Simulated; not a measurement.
Input file for the program:

Input:
```yaml
crystal:
  lattice:
    - [3.9021163968, 0.0, 0.0]
    - [-1.9510581984, 3.3793319281, 0.0]
    - [0.0, 0.0, 4.8386356807]
  atoms:
    - { symbol: Co, position: [0.6666666667, 0.3333333333, 0.2424224412] }
    - { symbol: Co, position: [0.6666666667, 0.3333333333, 0.7575775588] }
    - { symbol: Co, position: [0.0, 0.0, 0.5] }
    - { symbol: Ge, position: [0.0, 0.0, 0.0] }
    - { symbol: Ge, position: [0.3333333333, 0.6666666667, 0.5] }
kpoints:
  mp_grid: { grid: [12, 12, 9] }
  band_path:
    path:
      - [[0.0, 0.0, 0.0], [0.5, 0.0, 0.0], [0.3333333333, 0.3333333333, 0.0], [0.0, 0.0, 0.0], [0.0, 0.0, 0.5], [0.5, 0.0, 0.5], [0.3333333333, 0.3333333333, 0.5], [0.0, 0.0, 0.5]]  # Γ-M-K-Γ-A-L-H-A
      - [[0.5, 0.0, 0.5], [0.5, 0.0, 0.0]]  # L-M
      - [[0.3333333333, 0.3333333333, 0.5], [0.3333333333, 0.3333333333, 0.0]]  # H-K
    npoints: 12
hamiltonian:
  xc: r2scan
  pseudopotentials: { kind: paw }
magnetization: { spin_polarized: true }
scf:
  n_extra_bands: 12
  convergence: { dr2_threshold: 0.0000000001 }
  occupations: { method: gaussian, width: 0.05 }
checkpoint: { write: metal.run }
output:
  forces: true
  stress: true
  eigenvalues: true
  cutoff_correction: 700 eV
  dos:
    e_range: [-15.0, 12.0]
    de: 0.05
    nscf_kmesh: { grid: [18, 18, 13] }
    projected: { site_lists: { cell: [Co, Ge] } }
```

Output (shortened):

```
Pseudopotential: Co, paw, valence charge 17
Pseudopotential: Ge, paw, valence charge 14
Functional definition: r2SCAN
Crystal: 5 atoms, lattice volume = 63.805 Å³
Basis set: ecut = 500 eV, 1607 PW (Γ), exchange–correlation on 120×120×144 points (64 copies of the dense FFT grid, shifted against one another)
Bands: 52, of which v1, the nominal top of the filled ones, is band 40 counted from 1 (39 counted from 0)
Symmetry: 12 space group operations
Space group: P-6m2 (ITA 187), of the structure as read, at distance tolerance 4.0e-5 Å
k-points: 95 of 1296 (time reversal used)
iter 1 solved again at ethr=2.12e-3 eV; its pass at ethr=3.10e-3 eV (dr2=1.67e0 eV) is discarded
SCF iter   1: F=—  HF=-23993.783771 eV  |F-HF|=—  |Δ(HF+E_count)|=         —  Δρ=4.63e-2 (↑2.59e-2 ↓4.63e-2)  dr2=1.92e0  dr2_τ=2.54e-2  dr2_m=4.15e-1  M=3.182 μB ∫|m|=3.616 μB  β_m=1.00  ethr=2.12e-3  ⟨swp⟩=3.1  Hψ=53685  notcnv=0
Mixer restart at iter 1: flushing history
preconditioner: auto → Kerker (q_TF=auto, 2.827 Å⁻¹)
spin=Collinear: Kerker preconditioning applied to the charge; magnetization (m = ρ↑ − ρ↓) channel mixes plain (no charge-response kernel on spin).
SCF iter   2: F=—  HF=-23995.170953 eV  |F-HF|=—  |Δ(HF+E_count)|=    1.39e0  Δρ=2.16e-2 (↑2.16e-2 ↓2.04e-2)  dr2=1.71e0  dr2_τ=4.82e-3  dr2_m=8.94e-3  M=3.167 μB ∫|m|=3.729 μB  β_m=1.00  ethr=2.12e-3  ⟨swp⟩=3.3  Hψ=17374  notcnv=0  defer=874  κ⁻¹=1.0e0(r=1)
SCF iter   3: F=—  HF=-23997.159881 eV  |F-HF|=—  |Δ(HF+E_count)|=    1.99e0  Δρ=1.86e-2 (↑1.83e-2 ↓1.86e-2)  dr2=1.50e0  dr2_τ=1.51e-3  dr2_m=1.93e-3  M=3.137 μB ∫|m|=3.745 μB  β_m=1.00  ethr=2.12e-3  ⟨swp⟩=2.0  Hψ=12543  notcnv=0  defer=1117  κ⁻¹=1.8e-2(r=2)…
SCF iter   4: F=—  HF=-24000.358760 eV  |F-HF|=—  |Δ(HF+E_count)|=    3.20e0  Δρ=9.43e-3 (↑8.82e-3 ↓9.43e-3)  dr2=5.13e-1  dr2_τ=2.33e-3  dr2_m=2.05e-3  M=2.968 μB ∫|m|=3.747 μB  β_m=1.00  ethr=1.91e-3  ⟨swp⟩=3.0  Hψ=17406  notcnv=0  defer=1126  κ⁻¹=7.8e-3(r=3)
SCF iter   5: F=—  HF=-23998.972423 eV  |F-HF|=—  |Δ(HF+E_count)|=    1.39e0  Δρ=9.18e-3 (↑8.70e-3 ↓9.18e-3)  dr2=1.38e-1  dr2_τ=3.13e-3  dr2_m=4.51e-4  M=2.897 μB ∫|m|=3.714 μB  β_m=1.00  ethr=6.49e-4  ⟨swp⟩=2.9  Hψ=15583  notcnv=0  defer=1103  κ⁻¹=6.7e-3(r=4)
SCF iter   6: F=—  HF=-24000.320491 eV  |F-HF|=—  |Δ(HF+E_count)|=         —  Δρ=9.39e-3 (↑9.39e-3 ↓5.01e-3)  dr2=8.01e-2  dr2_τ=3.77e-4  dr2_m=7.59e-3  M=2.877 μB ∫|m|=3.609 μB  β_m=1.00  ethr=1.75e-4  ⟨swp⟩=3.0  Hψ=19747  notcnv=0  defer=1103
Mixer restart at iter 6: flushing history
SCF iter   7: F=—  HF=-24000.342323 eV  |F-HF|=—  |Δ(HF+E_count)|=   2.18e-2  Δρ=5.94e-3 (↑5.94e-3 ↓5.77e-3)  dr2=6.66e-2  dr2_τ=6.94e-4  dr2_m=2.38e-4  M=2.867 μB ∫|m|=3.601 μB  β_m=1.00  ethr=1.01e-4  ⟨swp⟩=2.0  Hψ=11657  notcnv=0  defer=1107  κ⁻¹=1.0e0(r=1)…
SCF iter   8: F=—  HF=-24000.355318 eV  |F-HF|=—  |Δ(HF+E_count)|=   1.30e-2  Δρ=3.99e-3 (↑3.04e-3 ↓3.99e-3)  dr2=3.04e-2  dr2_τ=3.09e-4  dr2_m=2.03e-4  M=2.875 μB ∫|m|=3.608 μB  β_m=1.00  ethr=8.43e-5  ⟨swp⟩=2.0  Hψ=11135  notcnv=0  defer=1112  κ⁻¹=3.1e-1(r=2)
SCF iter  28: F=-24000.352797 eV  HF=-24000.352797 eV  |F-HF|=4.00e-11  |Δ(HF+E_count)|=  4.37e-11  Δρ=2.70e-7 (↑1.69e-7 ↓2.70e-7)  dr2=3.12e-11  dr2_τ=7.13e-13  dr2_m=9.64e-12  M=2.863 μB ∫|m|=3.595 μB  ethr=1.00e-12  ⟨swp⟩=9.5  Hψ=43434  notcnv=0
SCF 1 converged in 28 iterations: F = -24000.352797 eV  dr2 = 3.12e-11
Stability not checked (another_mixer)
NSCF: frozen V_eff on 111 k-points
NSCF: frozen V_eff on 259 k-points
SCF converged after 28 iterations
Magnetization: 2.8629 μB (40.9315 up, 38.0685 down)
Absolute magnetization: 3.5963 μB (∫|ρ↑−ρ↓|, with the PAW one-centre terms)
Spin contamination: 0.1586 ħ² per cell (⟨S²⟩ above its minimum at these occupations)
Per-site moments (μB) at R_I (Å): [(1.3037018951585557, 0.967719945878992), (1.3037018951585577, 0.967719945878992), (0.5733883053608975, 0.9293162802347323), (-0.04019480334871094, 0.9979686091443751), (-0.03737847189448271, 0.9293162802347323)]
Free energy (F): -24000.352797 eV
Harris-Foulkes:  -24000.352797 eV  (|F-HF|=4.00e-11)
Internal energy: -24000.348436 eV  (E = F + TS)
E sigma→0 (E₀):  -24000.350616 eV
Entropy (-TS):   -0.004361 eV (-0.872 meV/atom)
Estimated correction to a cutoff of 700 eV: -0.007124 eV
Fermi energy:    16.039722 eV
--- Per-component energies (eV) ---
  E_band       = -1027.561469
  E_kinetic    = 1593.154284
  E_local      = -13756.103302  (includes V_loc(G=0)·N_el)
  E_nonlocal   = 2223.075415
  E_hartree    = 5940.641180
  E_xc         = -612.803521
  E_vxc        = -828.650001  (∫ρ·V_xc dr)
  E_paw        = -8650.148465  (= ΣΔE_a)
  E_vpaw       = -2192.410827  (= ΣTr[D̂ρ^β])
  E_aug_tail   = 0.000139  (compensation charges beyond the density's cutoff)
  E_vtau       = 52.090476  (kinetic-family band-sum trace: ∫τ·v_τ [+ j·A + Jᵃ·Aᵃ] dr)
  E_ewald      = -10735.107015
  E_core_change = -3.057150  (= ΣΔE_core)
  E_smearing   = -0.004361  (= −TS)
  E_closure    =  0.000000  (closes the sum)
  Σ components = -24000.352797   (vs F -24000.352797, Δ=0.00e0)
  [band-id]    e_kinetic+e_local+e_nonlocal+2·e_hartree+e_vxc+e_vpaw+e_augmentation_tail+e_vtau = -1027.561455   (vs E_band -1027.561469, Δ=1.41e-5)
--- Forces (eV/Å), atoms counted from 1 ---
  atom   1  Co     0.00000000     0.00000000     0.00073506
  atom   2  Co     0.00000000     0.00000000    -0.00073506
  atom   3  Co     0.00000000     0.00000000     0.00000000
  atom   4  Ge     0.00000000     0.00000000     0.00000000
  atom   5  Ge     0.00000000     0.00000000     0.00000000
  max |Σ_I F_I| component: 9.25e-18 eV/Å
--- Stress (GPa, compression-positive) ---
        0.000331       0.000000       0.000000
        0.000000       0.000331       0.000000
        0.000000       0.000000       0.012129
  P = ⅓ Tr σ = 0.0043 GPa (0.043 kbar)
--- Band table (eV; the first three rows and the last of 190) ---
  k-point 0 ↑: bands = ["-83.3510", "-83.3232", "-82.6761", "-45.5120", "-45.2742", "-45.0876", "-45.0876", "-45.0589", "-45.0589", "-44.5778", "-44.5778", "-44.4818", "-9.2064", "-9.1639", "-9.1639", "-9.0901", "-9.0901", "-8.9809", "-8.9698", "-8.9698", …
  k-point 1 ↑: bands = ["-83.3503", "-83.3240", "-82.6761", "-45.5056", "-45.2808", "-45.0868", "-45.0868", "-45.0598", "-45.0598", "-44.5778", "-44.5778", "-44.4819", "-9.2063", "-9.1638", "-9.1638", "-9.0903", "-9.0903", "-8.9800", "-8.9697", "-8.9697", …
  k-point 2 ↑: bands = ["-83.3482", "-83.3261", "-82.6761", "-45.4871", "-45.2994", "-45.0844", "-45.0844", "-45.0622", "-45.0622", "-44.5777", "-44.5777", "-44.4820", "-9.2061", "-9.1634", "-9.1634", "-9.0909", "-9.0909", "-8.9777", "-8.9694", "-8.9694", …
  k-point 94 ↓: bands = ["-81.7587", "-81.2888", "-81.2769", "-43.6724", "-43.6695", "-43.6093", "-43.2473", "-43.1543", "-43.1425", "-43.1392", "-43.1325", "-43.1268", "-9.2096", "-9.1817", "-9.1801", "-9.1081", "-9.1032", "-8.9838", "-8.9834", "-8.9755", …
```

Cost: about 12 core-minutes (a rough figure) on shared cores.

The first step of the workflow began from a Materials Project structure, measured or hypothetical; the Crystallography Open Database copy checked does not list it. Whether it is the stable phase at ambient conditions was not checked. Symmetry was held in the r²SCAN relaxation; its stability against distortions is not shown here. The run started spin-polarised, from site moments left out of the input above. The final state is ferromagnetic, the only order run, not a proven ground state. Other orbital occupations within this spin state were not tried. For itinerant 3d metals, meta-GGAs of the SCAN family and hybrids are commonly reported to give too large moments. Scalar-relativistic: spin–orbit coupling is off unless named, which matters more the heavier the elements.

Potentials: the later of the program's two PAW sets.

The program is a plane-wave DFT code.
